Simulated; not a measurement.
**GeBi3: distorted cells**

The calculation used DFT PBE, scalar-relativistic, plane waves, PAW.

Cutoff 420 eV; k points 8×8×8 on the computed 4-atom cell (Γ-centred); Gaussian smearing, width 0.10 eV; no spin polarisation.

Reference cell:

```
Ge Bi
1.0
     0.00000    3.86682    3.86682
     3.86682    0.00000    3.86682
     3.86682    3.86682    0.00000
Ge Bi
1 3
Direct
  0.00000 0.00000 0.00000
  0.25000 0.25000 0.25000
  0.75000 0.75000 0.75000
  0.50000 0.50000 0.50000
```

Each variant moves atoms of this cell by the vectors given, if any (Å), and then applies a symmetric strain (tensor components, Cartesian axes). The reference cell isn't relaxed at this level. Energies are per atom at zero smearing, counted from the lowest variant. Pressure is positive in compression.

1. strain (xx yy zz yz xz xy, %) 0.40 3.25 -0.41 3.00 0.29 -1.93; moves: Ge1 (-0.064, -0.082, -0.009); Bi2 (-0.059, 0.159, 0.076); Bi3 (-0.141, -0.247, -0.139); Bi4 (0.265, 0.170, 0.072)
2. strain (xx yy zz yz xz xy, %) 3.00 3.00 2.33 0.38 -0.38 -1.00; moves: Ge1 (-0.009, 0.009, 0.050); Bi2 (-0.013, 0.013, 0.053); Bi3 (-0.052, 0.052, -0.131); Bi4 (0.074, -0.074, 0.027)
3. strain (xx yy zz yz xz xy, %) -7.89 1.11 1.11 0.00 0.00 0.00

| variant | ΔE (meV/atom) | P (GPa) | largest force (eV/Å) | space group |
| --- | --- | --- | --- | --- |
| 1 | 131.0 | 2.59 | 2.24 | P1 |
| 2 | 11.8 | -3.00 | 0.33 | Cm |
| 3 | 0.0 | 4.12 | 0.00 | I4/mmm |

Spin–orbit coupling is left out, which can shift energies with elements as heavy as these.

Cost: 3 timed runs behind this (PBE single point; inputs of 4 atoms) needed 5.6 to 56 s of wall time each, on one thread (processor not recorded). Launch command: `dft run input.yaml --threads 1 --pin off --max-ram 1331MiB --backend cpu --events-out ev --progress --plain --runs-dir out`. The program was a development build.
